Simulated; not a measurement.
Input:

Starting cell, Mg₂Ge (anti-fluorite):

```xyz
3
Lattice="0.0000 3.2106 3.2106 3.2106 0.0000 3.2106 3.2106 3.2106 0.0000" Properties=species:S:1:pos:R:3 pbc="T T T"
Ge     0.0000     0.0000     0.0000
Mg     1.6053     1.6053     1.6053
Mg     4.8159     4.8159     4.8159
```

The atoms are displaced by Q × the pattern below (from a DFPT mode at Γ, largest move 1; Q in Å), at fixed cell. It is one choice among 3 degenerate patterns.

```tsv
atom	x	y	z
Mg2	0.000	0.000	1.000
Mg3	0.000	0.000	-1.000
```

Atoms not listed stay in place.

Computed with PBE (plane waves to 420 eV, PAW, scalar-relativistic). k mesh 9×9×9 (Γ-centred), Fermi-Dirac smearing 0.05 eV. The energy includes the smearing's −TS. As the smearing reaches across the gap at some points, energies and forces of such displacements shift with the k mesh and the smearing. Mg2Ge was relaxed with its symmetry unable to fall. ΔE is measured from the undisplaced structure.

The scan covers Q from -0.280 to 0.280 Å in 13 points.

**Question.** Is the energy the same for equal positive and negative displacements?

**Answer.** Even: the same for both signs.

**Question.** Which space group does the distorted structure have?

**Answer.** Immm (No. 71), lowered from Fm-3m.

**Question.** Is this a single well or a double well?

**Answer.** A single well with its minimum at or next to zero displacement.

**Question.** What is the energy change at Q = 0.280 Å?

**Answer.** 480 meV/cell.

**Question.** What harmonic wavenumber does the curvature at Q = 0 give?

**Answer.** 248 cm⁻¹.

(A displaced cell: forces are minus the slopes of the energy, force constants its curvatures, and phonons follow from these.)
